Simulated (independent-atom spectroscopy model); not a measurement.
**Microprobe k-ratios of TiRh**

Material: TiRh, density 8.373 g/cm³ (from a cell in the Crystallography Open Database). k-ratios are calculated against notional pure-element standards by Monte Carlo with 8000 tracks; absorption is included, secondary fluorescence is not, and H to Be give no line.

Beam 10 keV at normal incidence, take-off angle 52.5°.

```tsv
line	mass share (%)	k-ratio	k / mass fraction	escaping fraction	mean depth (nm)
Ti Kα	31.8	0.338	1.06	0.95	78
Rh Lα	68.2	0.658	0.96	0.95	94
```

Run: 0.42 s of CPU time on 1 thread of Intel(R) Xeon(R) Processor @ 2.60GHz (shared host), peak memory 0.87 GiB. The time includes the standards where they had not yet been cached.
